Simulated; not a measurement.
CmBi in the rocksalt structure

Level of theory: DFT, PBE with spin–orbit coupling, two-component spinors; plane waves to 420 eV with PAW datasets, Γ-centred 10×10×10 mesh, 0.05 eV Gaussian smearing. The datasets are the program's generated set soft_2.

```
CELL_PARAMETERS angstrom
0.00000 3.20794 3.20794
3.20794 0.00000 3.20794
3.20794 3.20794 0.00000
ATOMIC_POSITIONS crystal
Cm 0.50000 0.50000 0.50000
Bi 0.00000 0.00000 0.00000
```

The compound is reported in the structure type of the start.

Magnetic state: ferromagnetic, site spin moments Cm 5.84 μB, along [001] (Cartesian), which lowers the symmetry.

The cell is relaxed to zero pressure at this level.

The cell has space group Fm-3m (read at 0.01 Å). In it the stress is -0.03, -0.03, 0.07, 0.00, 0.00, 0.00 GPa, so the shape isn't fully relaxed, and the largest force component 0.000 eV/Å. Each change below starts from this cell, without further relaxation. Stress is in GPa, positive in compression, in the order xx, yy, zz, yz, xz, xy; energies are counted from the cell above and are free energies with the smearing's entropy, which match forces and stress in a metal.

**Question.** One atom was moved along a Cartesian axis, and these forces appeared. Which atom, and about how far?
```
atom  Fx (eV/Å)     Fy      Fz
 Cm1      0.000  0.000   0.916
 Bi2      0.000  0.000  -0.916
```

**Answer.** Atom 2 (Bi) is moved by 0.20 Å along z; the energy changes by 86.5 meV per cell. Moving the other atom the opposite way is the same thing.

**Question.** A single strain component, atoms carried along, gave the stress -0.33, -0.33, -2.91, 0.00, 0.00, 0.00. Which component, and about how large?

**Answer.** An engineering strain of 3 % in zz; the energy changes by 18.8 meV per cell.

Without a U the 5f levels of Cm lie too near the Fermi level, so their share of the states there, and what hangs on it, is overstated. Site moments are of spin, integrated over Gaussian weights of 0.5 Å, which gives about a tenth less on f atoms than spheres do. No antiparallel order was tried.

A lower state of the open shells can't be excluded.

Time and hardware: 3 timed runs behind this (inputs of 2 atoms) needed 38 s to 2.1 min of wall time each, on 4 threads of Arm Neoverse V2. Launch command: `dft run input.yaml --threads 4 --pin off --max-ram 8192MiB --backend cpu --events-out ev --progress --plain --runs-dir out`. The hosts were shared, and the program was a development build.
